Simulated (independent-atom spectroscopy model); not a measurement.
# X-ray reflectivity of PbS / GaAs

Calculated: specular X-ray reflectivity by Parratt recursion with Névot-Croce roughness and Henke factors; no beam divergence or background; θ is the grazing angle of incidence, not 2θ. Photon energy 8047.8 eV; layers from the top.

```tsv
layer	density (g/cm³)	thickness (nm)	roughness of its top (nm)
PbS	6.85	46.4	0.5
GaAs	5.32	substrate	0.16
```

```
θ (°)  log₁₀ R
 0.07    -0.02
 0.09    -0.02
 0.11    -0.03
 0.13    -0.04
 0.15    -0.04
 0.17    -0.05
 0.19    -0.06
 0.21    -0.07
 0.23    -0.08
 0.25    -0.10
 0.27    -0.12
 0.29    -0.14
 0.31    -0.19
 0.33    -0.30
 0.35    -0.55
 0.37    -0.76
 0.39    -1.02
 0.41    -1.10
 0.43    -1.28
 0.45    -1.46
 0.47    -1.47
 0.49    -1.60
 0.51    -1.80
 0.53    -1.82
 0.55    -1.83
 0.57    -2.00
 0.59    -2.16
 0.61    -2.12
 0.63    -2.13
 0.65    -2.30
 0.67    -2.46
 0.69    -2.40
 0.71    -2.38
 0.73    -2.54
 0.75    -2.72
 0.77    -2.67
 0.79    -2.61
 0.81    -2.72
 0.83    -2.93
 0.85    -2.94
 0.87    -2.84
 0.89    -2.88
 0.91    -3.08
 0.93    -3.20
 0.95    -3.09
 0.97    -3.05
 0.99    -3.19
 1.01    -3.40
 1.03    -3.36
 1.05    -3.24
 1.07    -3.30
 1.09    -3.51
 1.11    -3.63
 1.13    -3.48
 1.15    -3.43
 1.17    -3.57
 1.19    -3.81
 1.21    -3.77
 1.23    -3.62
 1.25    -3.64
```

The reflectivity stays below one half from 0.33° on. Away from its ends the grid shows 8 minima deeper than 0.02 in log₁₀ R, and log₁₀ R is -3.6 at 1.25°.
